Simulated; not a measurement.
CaTiHO$_{2}$:
```xyz
5
Lattice="3.8978 0.0000 0.0000 0.0000 3.8978 0.0000 0.0000 0.0000 3.5316" Properties=species:S:1:pos:R:3 pbc="T T T"
Ca     1.9489     1.9489     1.7658
Ti     0.0000     0.0000     0.0000
O      1.9489     0.0000     0.0000
O      0.0000     1.9489     0.0000
H      0.0000     0.0000     1.7658
```

Relaxed with PBEsol. Special points in fractions of this cell's reciprocal vectors: Γ (0.000, 0.000, 0.000); X (0.000, 0.500, 0.000); M (0.500, 0.500, 0.000); Z (0.000, 0.000, 0.500); R (0.000, 0.500, 0.500); A (0.500, 0.500, 0.500).

**Question.** List the band energies nearest the Fermi level at these points for plane-wave PAW PBEsol.

**Answer.** In eV from the Fermi level; about four levels below and three above (degenerate sets whole), none deeper than 8.9 eV; points with the same levels are listed once.

```csv
k,below,above
Γ,-4.20 -3.75 -3.75 -0.39,0.15 0.15 1.55
X,-5.56 -5.27 -5.02 -4.88,0.41 1.03 1.73
M,-6.18 -5.62 -5.62 -3.40,1.98 1.98 2.05
Z,-3.80 -3.80 -2.33 -0.65 -0.65,0.04 0.96 2.62
R,-4.98 -4.63 -2.89 -1.17,0.93 1.36 1.77
A,-6.18 -6.18 -4.80 -3.21,1.33 1.56 1.56
```

Space group P4/mmm. The start of the workflow was typed in or built on a structure type; neither database checked (COD, Materials Project) lists it. Whether it is the stable phase at ambient conditions was not checked. Symmetry was held in the PBEsol relaxation; whether a distortion lowers the energy is not shown. The workflow began spin-polarised and lost its moments. The cell computed holds one magnetic atom, so no antiferromagnetic order was within reach. The compound may be a true metal, but semilocal functionals without U, or a wrong spin order, can also close a gap.

Potentials: the earlier of the program's two PAW sets. The files were generated under PBE; for other functionals the program regenerates the frozen cores, and for LDA and PBEsol the local potential too.
